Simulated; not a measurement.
Unnamed-code input:

Unnamed-code input:
```yaml
crystal:
  lattice:
    - [6.5870680495, 0.0, 0.0]
    - [0.0, 6.9346621978, 0.0]
    - [0.0, 0.0, 4.3367002104]
  atoms:
    - { symbol: Ca, position: [0.0, 0.0, 0.0] }
    - { symbol: Ca, position: [0.5, 0.5, 0.5] }
    - { symbol: Br, position: [0.2639192685, 0.3374665612, 0.0] }
    - { symbol: Br, position: [0.7360807315, 0.6625334388, 0.0] }
    - { symbol: Br, position: [0.7639192685, 0.1625334388, 0.5] }
    - { symbol: Br, position: [0.2360807315, 0.8374665612, 0.5] }
kpoints:
  mp_grid: { grid: [4, 4, 7] }
hamiltonian:
  xc: r2scan
  pseudopotentials: { kind: paw }
scf:
  occupations: { method: gaussian, width: 0.01 }
relax:
  f_tol: 0.01
  max_steps: 60
  cell: { stress_tol: 0.008 }
output: { eigenvalues: true }
```

Output (shortened):

```
Relaxation: its limit of steps is 60 (relax.max_steps)
Pseudopotentials: kind: paw
Pseudopotential: Ca, paw, valence charge 10
Pseudopotential: Br, paw, valence charge 7
Functional definition: r2SCAN
Crystal: 6 atoms, lattice volume = 198.097 Å³
Basis set: ecut = 500 eV, 5015 PW (Γ), exchange–correlation on 200×216×128 points (64 copies of the dense FFT grid, shifted against one another)
Bands: 30, of which v1, the nominal top of the filled ones, is band 24 counted from 1 (23 counted from 0)
Symmetry: 8 space group operations
Space group: Pnnm (ITA 58), of the structure as read, at distance tolerance 5.8e-5 Å
k-points: 36 of 112
PAW frozen core: Ca, regenerated for the run's functional
PAW frozen core: Br, regenerated for the run's functional
Initial wavefunctions: pseudopotential atomic-orbital guess
Eigensolver: davidson
Functional: x = r2scan, c = r2scan; τ floored in thin density (d = 2e-4 eV/Å³)
all-band conjugate gradients solve this SCF's bands
SCF 1 converged in 6 iterations: F = -14828.613249 eV  dr2 = 5.26e-8
relax step   1: F+E_penalty+E_count = -14828.61324871 eV  Δ(F+E_penalty+E_count) = +0.000e0 eV  max|allowed force component| = 5.739e-4 eV/Å  Δτ_max = 0.0000 Å  P = -0.004 GPa  Ω = 198.097 Å³  (6 SCF iters, dr2 threshold 1.00e-7 eV, accepted)
density extrapolation: transplant  |δρ|_rms = 2.326e-2 e/Å³  SAD shift = 1.683e-4 e/Å³
Crystal: 6 atoms, lattice volume = 198.074 Å³
Initial density: handed on by an earlier stage of this run
Initial wavefunctions: those handed on with the density
SCF 2 converged in 5 iterations: F = -14828.613253 eV  dr2 = 3.44e-11
relax step   2: F+E_penalty+E_count = -14828.61325302 eV  Δ(F+E_penalty+E_count) = -4.308e-6 eV  max|allowed force component| = 3.271e-4 eV/Å  Δτ_max = 0.0003 Å  P = +0.001 GPa  Ω = 198.074 Å³  energy of the carried Pulay correction = +2.707e-6 eV  (5 SCF …
Crystal: 6 atoms, lattice volume = 198.074 Å³
Initial wavefunctions: pseudopotential atomic-orbital guess (no wavefunctions were taken with the density)
SCF 3 converged in 6 iterations: F = -14828.613249 eV  dr2 = 5.98e-13
relax step   3: F+E_penalty+E_count = -14828.61324943 eV  Δ(F+E_penalty+E_count) = +3.593e-6 eV  max|allowed force component| = 3.275e-4 eV/Å  Δτ_max = 0.0000 Å  P = +0.001 GPa  Ω = 198.074 Å³  stress off target by 2.69e-3 GPa  SCF on the basis re-selected at …
SCF converged after 6 iterations
Stability not checked: this state was not tested for a lower state beside it, because too few of the mixer's solves of this state at the end of the SCF gave a …
Free energy (F): -14828.613249 eV
Harris-Foulkes:  -14828.613249 eV  (|F-HF|=7.28e-12)
Internal energy: -14828.613249 eV  (E = F + TS)
E sigma→0 (E₀):  -14828.613249 eV
Fermi energy:    4.253035 eV
--- Per-component energies (eV) ---
  E_band       = -465.421697
  E_kinetic    = 1092.758287
  E_local      = -2756.347985  (includes V_loc(G=0)·N_el)
  E_nonlocal   = 405.729705
  E_hartree    = 880.058494
  E_xc         = -1279.521374
  E_vxc        = -849.799138  (∫ρ·V_xc dr)
  E_paw        = -10807.889588  (= ΣΔE_a)
  E_vpaw       = -164.622870  (= ΣTr[D̂ρ^β])
  E_aug_tail   = -0.000008  (compensation charges beyond the density's cutoff)
  E_vtau       = 46.743314  (kinetic-family band-sum trace: ∫τ·v_τ [+ j·A + Jᵃ·Aᵃ] dr)
  E_ewald      = -2362.326675
  E_core_change = -1.074105  (= ΣΔE_core)
  E_smearing   =  0.000000  (= −TS)
  E_closure    = 0.000000  (closes the sum)
  Σ components = -14828.613249   (vs F -14828.613249, Δ=0.00e0)
--- Forces (eV/Å), atoms counted from 1 ---
  atom   1  Ca     0.00000000     0.00000000     0.00000000
  atom   2  Ca     0.00000000     0.00000000     0.00000000
  atom   3  Br    -0.00027669    -0.00032747     0.00000000
  atom   4  Br     0.00027669     0.00032747     0.00000000
  atom   5  Br    -0.00027669     0.00032747     0.00000000
  atom   6  Br     0.00027669    -0.00032747     0.00000000
  max |Σ_I F_I| component: 2.17e-19 eV/Å
--- Stress (GPa, compression-positive) ---
        0.002148       0.000000       0.000000
        0.000000      -0.002690       0.000000
        0.000000       0.000000       0.002351
  P = ⅓ Tr σ = 0.0006 GPa (0.006 kbar)
  The stress holds the Pulay correction. Without it, at fixed plane waves, as pw.x and ABINIT print it: P = -0.0193 GPa
  The stress includes an estimate of the error left by incomplete SCF convergence (largest component 0.0000 GPa).
--- Band table (eV; the first three rows and the last of 36) ---
  k-point 0: bands = ["-38.9555", "-38.9549", "-19.1092", "-19.1066", "-19.0824", "-19.0804", "-19.0687", "-19.0654", "-11.9196", "-11.5503", "-11.4803", "-11.4676", "-1.1064", "-0.1070", "-0.0226", "0.0847", "0.5462", "0.5533", "0.6059", "0.6432", "1.3343", …
  k-point 1: bands = ["-38.9552", "-38.9547", "-19.1058", "-19.1029", "-19.0820", "-19.0797", "-19.0790", "-19.0762", "-11.8745", "-11.5394", "-11.4851", "-11.4735", "-1.0077", "-0.0203", "-0.0051", "0.0570", "0.3692", "0.4412", "0.6216", "0.6915", "1.0140", …
  k-point 2: bands = ["-38.9545", "-38.9541", "-19.1021", "-19.1003", "-19.0981", "-19.0948", "-19.0808", "-19.0779", "-11.7614", "-11.5258", "-11.4954", "-11.4873", "-0.7502", "-0.0040", "0.0029", "0.0339", "0.2629", "0.3285", "0.3913", "0.6478", "0.6569", …
  k-point 35: bands = ["-38.9538", "-38.9538", "-19.1199", "-19.1199", "-19.0909", "-19.0909", "-19.0776", "-19.0776", "-11.5508", "-11.5508", "-11.5417", "-11.5417", "-0.7392", "-0.7392", "-0.2896", "-0.2896", "0.4775", "0.4775", "0.6196", "0.6196", …
  band table: 30 of 30 bands, residual norms ≤ 1.0e-3 eV
--- Relaxed structure (2 steps of the walk, 2 accepted, 1 SCFs on fresh bases) ---
  F+E_penalty+E_count = -14828.61324943 eV   max|allowed force component| = 3.275e-4 eV/Å   (the final SCF, on the basis selected at the relaxed cell)
to start a new deck from the relaxed geometry:
  cell:  # Å, volume = 198.0737 Å³
    - [6.5869476644347, 0.0, 0.0]
    - [0.0, 6.933343459888085, 0.0]
    - [0.0, 0.0, 4.337104582004779]
  atoms:
    - { symbol: Ca, position: [0.0, 0.0, 0.0] }
    - { symbol: Ca, position: [0.5000000000000001, 0.5000000000000001, 0.5] }
    - { symbol: Br, position: [0.26396618700859403, 0.337488071005016, 0.0] }
    - { symbol: Br, position: [0.736033812991406, 0.6625119289949843, 0.0] }
    - { symbol: Br, position: [0.763966187008594, 0.16251192899498418, 0.5] }
    - { symbol: Br, position: [0.23603381299140605, 0.8374880710050159, 0.5] }
```

Cost: very roughly 90 core-seconds on shared cores.

The first step of the workflow began from a Materials Project structure, measured or hypothetical; the Crystallography Open Database files this formula in space group No. 58, but the cells were not matched. Its standing as an ambient phase is unchecked. The r²SCAN relaxation kept the symmetry of its start; its stability against distortions is not shown here. Scalar-relativistic: spin–orbit coupling is off unless named, which matters more the heavier the elements.

Potentials: the later of the program's two PAW sets.

The unnamed code is a plane-wave DFT program.
